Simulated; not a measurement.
Input, command and steps of a relaxation.

```yaml
crystal:
  lattice:
    - [-5.3316608892, 6.4118049041, -0.5271950463]
    - [-5.345609818, -0.5411439751, 6.4181254696]
    - [0.4993049008, 6.3839147586, 6.3762863952]
  atoms:
    - { symbol: Sn, position: [0.0410909523, 0.3165252336, 0.0799394102] }
    - { symbol: Sn, position: [0.0725180788, 0.3276192979, 0.5409967778] }
    - { symbol: Sn, position: [0.803293419, 0.5505813449, 0.3308311842] }
    - { symbol: Sn, position: [0.8332889377, 0.555537262, 0.7963612369] }
    - { symbol: Pb, position: [0.8177930839, 0.0880858001, 0.0305640226] }
    - { symbol: Pb, position: [0.5800243183, 0.8082744088, 0.0445500012] }
    - { symbol: Pb, position: [0.8241227986, 0.0553510035, 0.5772437968] }
    - { symbol: Pb, position: [0.3167184995, 0.5472859963, 0.0821727784] }
    - { symbol: Pb, position: [0.5618425497, 0.8067369384, 0.5773698595] }
    - { symbol: Pb, position: [0.3143928322, 0.5855202228, 0.5356157764] }
    - { symbol: Pb, position: [0.0496046272, 0.823267786, 0.3005303259] }
    - { symbol: Pb, position: [0.3138673958, 0.0681948583, 0.2993311992] }
    - { symbol: Pb, position: [0.0572635516, 0.7850877502, 0.8435885502] }
    - { symbol: Pb, position: [0.5642541602, 0.2920299783, 0.3359502279] }
    - { symbol: Pb, position: [0.293297699, 0.0681365627, 0.8270614456] }
    - { symbol: Pb, position: [0.5528048736, 0.3279475519, 0.7983393397] }
  symmetry: { detect: false }
basis:
  ecutwfc: 420
kpoints:
  mp_grid: { grid: [3, 3, 3] }
hamiltonian:
  xc: pbe
scf:
  occupations: { method: gaussian, width: 0.1 }
  lower_state_search: "off"
output:
  forces: true
  stress: true
  eigenvalues: true
relax:
  adjacent_minimum: "off"
  f_tol: 0.04
  max_steps: 25
  cell: { stress_tol: 0.3 }
```

```bash
dft run input.yaml --threads 4 --pin off --max-ram 9216MiB --backend cpu --events-out ev --progress --plain --runs-dir out
```

These are results of an electronic-structure code, DFT PBE, scalar-relativistic, plane waves, PAW, not measurements.

Of 9 frames 9 are shown, positions in Å and forces in eV/Å; the SCF threshold varies from step to step. Steps run on the plane waves of an earlier cell, with a Pulay correction in the pressure. The basis is chosen afresh for the last frame, the zero of the energies, and at times for earlier ones too; energy and pressure can step there, also at an unchanged geometry. Where two frames share a geometry here, they differ by under 2 meV/atom and 0.3 GPa.

```xyz
16
Lattice="-5.3317 6.4118 -0.5272 -5.3456 -0.5411 6.4181 0.4993 6.3839 6.3763" Properties=species:S:1:pos:R:3:forces:R:3 pbc="T T T" step=1 free_energy_over_end_meV_per_atom=52.45 pressure_GPa=0.79
Sn   -1.8712    0.6025    2.5196   -0.0194   -0.0954    0.0613
Sn   -1.8678    3.7414    5.5140    0.0427    0.0678    0.0270
Sn   -7.0609    6.9646    5.2197   -0.0475   -0.0727   -0.0138
Sn   -7.0149   10.1262    8.2040    0.0166    0.1013   -0.0642
Pb   -4.8158    5.3910    0.3291   -0.0416   -0.0348    0.2033
Pb   -7.3910    3.5660    5.1659    0.0481    0.1371    0.0023
Pb   -4.4016    8.9392    3.6014   -0.0827    0.0570   -0.1077
Pb   -4.5732    2.2592    3.8695    0.0155    0.0053   -0.1175
Pb   -7.0198    6.8517    8.5630   -0.0500   -0.0554    0.0099
Pb   -4.5388    5.1183    7.0074    0.0190   -0.0449    0.0829
Pb   -4.5153    1.7911    7.1740    0.0824   -0.0920    0.1099
Pb   -1.8885    3.8865    2.1808    0.0318    0.0571   -0.0275
Pb   -4.0809    5.3277   10.3876    0.0598    0.0528   -0.1987
Pb   -4.4017    5.6045    3.7189   -0.0165    0.0653   -0.0998
Pb   -1.5150    7.1236    5.5563   -0.0463   -0.1241    0.0138
Pb   -4.3018    8.4635    6.9038   -0.0119   -0.0245    0.1190
16
Lattice="-5.3215 6.6304 -0.3209 -5.3345 -0.3359 6.6188 0.2814 6.6464 6.6213" Properties=species:S:1:pos:R:3:forces:R:3 pbc="T T T" step=2 free_energy_over_end_meV_per_atom=23.38 pressure_GPa=-0.37
Sn   -1.8908    0.6774    2.6149   -0.0193    0.0184   -0.0046
Sn   -1.9689    3.9784    5.7374    0.0456    0.0432    0.0381
Sn   -7.1316    7.3275    5.5697   -0.0421   -0.0416   -0.0369
Sn   -7.1689   10.6523    8.6785    0.0131   -0.0135    0.0021
Pb   -4.8122    5.5926    0.5678    0.0416    0.0132    0.0383
Pb   -7.3738    3.9008    5.4618    0.0795    0.0518    0.0361
Pb   -4.5337    9.2962    3.9032   -0.0583   -0.0084   -0.0079
Pb   -4.5801    2.4614    4.0391   -0.0591   -0.0198    0.0216
Pb   -7.1450    7.2793    8.9765   -0.0277   -0.0254   -0.0096
Pb   -4.6385    5.4394    7.3332    0.0325    0.0218   -0.0161
Pb   -4.5563    2.0293    7.4452    0.0522    0.0033    0.0050
Pb   -1.9388    4.0605    2.3354    0.0213    0.0150   -0.0020
Pb   -4.2526    5.7284   10.7187   -0.0336   -0.0081   -0.0247
Pb   -4.4722    5.8879    3.9593   -0.0234   -0.0221    0.0192
Pb   -1.7029    7.3918    5.8332   -0.0719   -0.0412   -0.0359
Pb   -4.4682    8.8586    7.3053    0.0499    0.0135   -0.0228
16
Lattice="-5.2532 6.7111 -0.1542 -5.2675 -0.1694 6.7105 0.1364 6.7900 6.7745" Properties=species:S:1:pos:R:3:forces:R:3 pbc="T T T" step=3 free_energy_over_end_meV_per_atom=13.95 pressure_GPa=0.17
Sn   -1.8944    0.7480    2.6438   -0.0206    0.0260   -0.0241
Sn   -1.9952    4.1345    5.8886    0.0430   -0.0311    0.0590
Sn   -7.1104    7.5155    5.7781   -0.0373    0.0370   -0.0713
Sn   -7.1780   10.9241    9.0093    0.0116   -0.0264    0.0189
Pb   -4.7296    5.7020    0.7433    0.0457    0.0358   -0.0343
Pb   -7.2567    4.1134    5.6657    0.0600   -0.0171    0.0398
Pb   -4.5769    9.4411    4.1272   -0.0566   -0.0821    0.0293
Pb   -4.5587    2.5688    4.1567   -0.0476   -0.0301    0.0629
Pb   -7.1510    7.5248    9.2097   -0.0182   -0.0016   -0.0092
Pb   -4.6326    5.6598    7.5212    0.0713    0.0468    0.0112
Pb   -4.5231    2.2246    7.5789    0.0477    0.0888   -0.0298
Pb   -1.9440    4.1499    2.4566    0.0229   -0.0107   -0.0005
Pb   -4.3417    5.9627   10.9120   -0.0421   -0.0393    0.0481
Pb   -4.4800    6.0097    4.1349   -0.0594   -0.0547    0.0122
Pb   -1.8257    7.5282    5.9899   -0.0562    0.0263   -0.0526
Pb   -4.5046    9.0911    7.5448    0.0358    0.0323   -0.0596
16
Lattice="-5.2113 6.9243 0.0715 -5.2363 0.0496 6.9561 -0.1649 6.9984 7.0055" Properties=species:S:1:pos:R:3:forces:R:3 pbc="T T T" step=4 free_energy_over_end_meV_per_atom=4.69 pressure_GPa=0.17
Sn   -1.9403    0.8559    2.6886   -0.0127   -0.0394   -0.0358
Sn   -2.0978    4.3292    6.1937    0.0435    0.0057   -0.0408
Sn   -7.1980    7.8899    6.0746   -0.0442    0.0025    0.0272
Sn   -7.3422   11.3736    9.5722    0.0188    0.0303    0.0173
Pb   -4.6444    5.9867    0.9467   -0.0525    0.0632    0.0184
Pb   -7.1680    4.4258    6.0682   -0.0324   -0.0030    0.0027
Pb   -4.7649    9.6423    4.4682    0.0094   -0.0195   -0.0265
Pb   -4.5945    2.7106    4.4206    0.0346   -0.0335   -0.0821
Pb   -7.2981    7.9208    9.6236    0.0520   -0.0081   -0.0435
Pb   -4.6928    6.0532    7.8832    0.0342    0.0876    0.0328
Pb   -4.5401    2.5867    7.8485   -0.0064    0.0135    0.0291
Pb   -1.9957    4.2959    2.6431   -0.0443    0.0075    0.0332
Pb   -4.6263    6.2386   11.3469    0.0271   -0.0567   -0.0026
Pb   -4.6029    6.1710    4.4134   -0.0226   -0.0782   -0.0171
Pb   -2.1109    7.7922    6.1932    0.0295   -0.0011   -0.0017
Pb   -4.6831    9.5113    7.8928   -0.0340    0.0294    0.0893
16
Lattice="-5.2419 6.8442 0.0104 -5.2422 0.0086 6.8671 -0.0459 6.9515 6.9709" Properties=species:S:1:pos:R:3:forces:R:3 pbc="T T T" step=5 free_energy_over_end_meV_per_atom=1.84 pressure_GPa=-0.03
Sn   -1.9286    0.8115    2.6169   -0.0292   -0.0102   -0.0027
Sn   -1.9761    4.2857    6.1106   -0.0120   -0.0058   -0.0093
Sn   -7.2541    7.7882    5.9664    0.0226    0.0061   -0.0265
Sn   -7.2886   11.2565    9.4562    0.0268    0.0092   -0.0226
Pb   -4.7213    5.9912    0.9006   -0.0019   -0.0154    0.0177
Pb   -7.1747    4.3260    5.9836    0.0011   -0.0192   -0.0312
Pb   -4.7423    9.4846    4.3795    0.0040   -0.0176    0.0489
Pb   -4.5768    2.5982    4.3242   -0.0009   -0.0210    0.0306
Pb   -7.2193    7.7886    9.4602    0.0221    0.0006   -0.0149
Pb   -4.6095    6.0569    7.8085    0.0203   -0.0084    0.0237
Pb   -4.4879    2.5968    7.7884   -0.0118    0.0311   -0.0109
Pb   -1.9979    4.2705    2.6174   -0.0098   -0.0092   -0.0146
Pb   -4.4949    6.0911   11.2651   -0.0178    0.0182    0.0137
Pb   -4.5963    6.0288    4.3602   -0.0147    0.0160    0.0115
Pb   -2.0311    7.7476    6.1010    0.0053   -0.0037   -0.0147
Pb   -4.6231    9.4844    7.8459   -0.0042    0.0293    0.0012
16
Lattice="-5.2362 6.8958 0.0136 -5.2468 0.0026 6.9132 -0.1073 6.9546 6.9596" Properties=species:S:1:pos:R:3:forces:R:3 pbc="T T T" step=6 free_energy_over_end_meV_per_atom=0.78 pressure_GPa=0.04
Sn   -1.9649    0.7758    2.5496   -0.0206    0.0331    0.0014
Sn   -2.0258    4.2517    6.0297   -0.0071    0.0381    0.0033
Sn   -7.2382    7.7941    5.9118   -0.0233   -0.0236    0.0521
Sn   -7.2927   11.2758    9.3918   -0.0196   -0.0214    0.0417
Pb   -4.6908    6.0703    0.9861    0.0476    0.0094   -0.0202
Pb   -7.1926    4.3056    5.9099   -0.0213    0.0007    0.0314
Pb   -4.7466    9.5389    4.4653    0.0435    0.0165   -0.0290
Pb   -4.5647    2.6136    4.4316   -0.0008    0.0095   -0.0233
Pb   -7.2452    7.7941    9.4002   -0.0261   -0.0129    0.0151
Pb   -4.6197    6.0973    7.9086   -0.0054    0.0110   -0.0049
Pb   -4.5713    2.6526    7.8969    0.0003   -0.0229   -0.0023
Pb   -2.0062    4.2574    2.5703   -0.0036    0.0098   -0.0211
Pb   -4.6197    6.1215   11.3768   -0.0084   -0.0147   -0.0091
Pb   -4.6272    6.0888    4.4485    0.0263   -0.0098   -0.0165
Pb   -2.0598    7.7394    6.0529   -0.0026   -0.0093   -0.0208
Pb   -4.6784    9.5716    7.9212    0.0211   -0.0133    0.0022
16
Lattice="-5.2659 6.8691 -0.0168 -5.2593 -0.0159 6.8562 -0.0641 6.9280 6.9173" Properties=species:S:1:pos:R:3:forces:R:3 pbc="T T T" step=7 free_energy_over_end_meV_per_atom=0.38 pressure_GPa=-0.05
Sn   -1.9859    0.7905    2.5310    0.0128   -0.0125    0.0057
Sn   -2.0198    4.2563    5.9932    0.0142   -0.0162    0.0002
Sn   -7.2712    7.7511    5.8669    0.0173    0.0057   -0.0146
Sn   -7.3039   11.2144    9.3249    0.0186    0.0042   -0.0099
Pb   -4.7098    6.0415    0.9419   -0.0092   -0.0025    0.0085
Pb   -7.2291    4.2823    5.8760    0.0122   -0.0121   -0.0155
Pb   -4.7423    9.5054    4.3999   -0.0090    0.0011    0.0121
Pb   -4.5745    2.5967    4.3740   -0.0027    0.0068    0.0135
Pb   -7.2621    7.7463    9.3320    0.0120   -0.0093   -0.0104
Pb   -4.6071    6.0602    7.8342   -0.0018    0.0057    0.0083
Pb   -4.5503    2.6085    7.8223   -0.0193    0.0137   -0.0007
Pb   -1.9992    4.2482    2.5356    0.0132   -0.0156    0.0023
Pb   -4.5784    6.0730   11.2798   -0.0208    0.0118    0.0034
Pb   -4.6221    6.0494    4.3901   -0.0248    0.0139   -0.0009
Pb   -2.0309    7.7105    5.9924    0.0131   -0.0123    0.0006
Pb   -4.6511    9.5114    7.8482   -0.0258    0.0174   -0.0026
16
Lattice="-5.2594 6.8831 -0.0083 -5.2579 -0.0121 6.8646 -0.0789 6.9385 6.9181" Properties=species:S:1:pos:R:3:forces:R:3 pbc="T T T" step=8 free_energy_over_end_meV_per_atom=0.17 pressure_GPa=0.00
Sn   -1.9834    0.7850    2.5295    0.0036   -0.0085    0.0029
Sn   -2.0238    4.2540    5.9880    0.0042   -0.0079    0.0036
Sn   -7.2600    7.7641    5.8717    0.0001   -0.0048   -0.0052
Sn   -7.3003   11.2351    9.3282    0.0012   -0.0065   -0.0036
Pb   -4.6946    6.0568    0.9579    0.0034    0.0062    0.0011
Pb   -7.2243    4.2828    5.8683   -0.0054    0.0029    0.0071
Pb   -4.7357    9.5295    4.4175    0.0039    0.0016   -0.0010
Pb   -4.5731    2.6112    4.3930    0.0095    0.0019   -0.0053
Pb   -7.2638    7.7561    9.3303   -0.0057   -0.0021    0.0051
Pb   -4.6139    6.0781    7.8526    0.0090    0.0052   -0.0048
Pb   -4.5706    2.6241    7.8390    0.0001    0.0035   -0.0015
Pb   -1.9974    4.2446    2.5331    0.0003   -0.0012    0.0049
Pb   -4.6089    6.0957   11.2986    0.0005    0.0032   -0.0028
Pb   -4.6308    6.0740    4.4033   -0.0117    0.0025   -0.0031
Pb   -2.0366    7.7122    5.9935   -0.0003   -0.0002    0.0049
Pb   -4.6685    9.5402    7.8620   -0.0126    0.0042   -0.0023
16
Lattice="-5.2594 6.8831 -0.0083 -5.2579 -0.0121 6.8646 -0.0789 6.9385 6.9181" Properties=species:S:1:pos:R:3:forces:R:3 pbc="T T T" step=9 free_energy_over_end_meV_per_atom=0.00 pressure_GPa=0.00
Sn   -1.9834    0.7850    2.5295    0.0037   -0.0086    0.0030
Sn   -2.0238    4.2540    5.9880    0.0043   -0.0080    0.0036
Sn   -7.2600    7.7641    5.8717    0.0001   -0.0048   -0.0053
Sn   -7.3003   11.2351    9.3282    0.0013   -0.0065   -0.0036
Pb   -4.6946    6.0568    0.9579    0.0034    0.0062    0.0011
Pb   -7.2243    4.2828    5.8683   -0.0054    0.0029    0.0071
Pb   -4.7357    9.5295    4.4175    0.0038    0.0017   -0.0010
Pb   -4.5731    2.6112    4.3930    0.0095    0.0019   -0.0053
Pb   -7.2638    7.7561    9.3303   -0.0057   -0.0020    0.0051
Pb   -4.6139    6.0781    7.8526    0.0090    0.0052   -0.0048
Pb   -4.5706    2.6241    7.8390    0.0001    0.0035   -0.0015
Pb   -1.9974    4.2446    2.5331    0.0002   -0.0012    0.0049
Pb   -4.6089    6.0957   11.2986    0.0005    0.0032   -0.0029
Pb   -4.6308    6.0740    4.4033   -0.0118    0.0025   -0.0031
Pb   -2.0366    7.7122    5.9935   -0.0004   -0.0002    0.0050
Pb   -4.6685    9.5402    7.8620   -0.0127    0.0042   -0.0023
```

The run took 2.8 min on 4 threads of Intel(R) Xeon(R) 6975P-C (Granite Rapids), with other jobs on the host, peak memory 2 GiB.

The k mesh is coarse. Spin–orbit coupling is left out, which can shift energies with elements as heavy as these.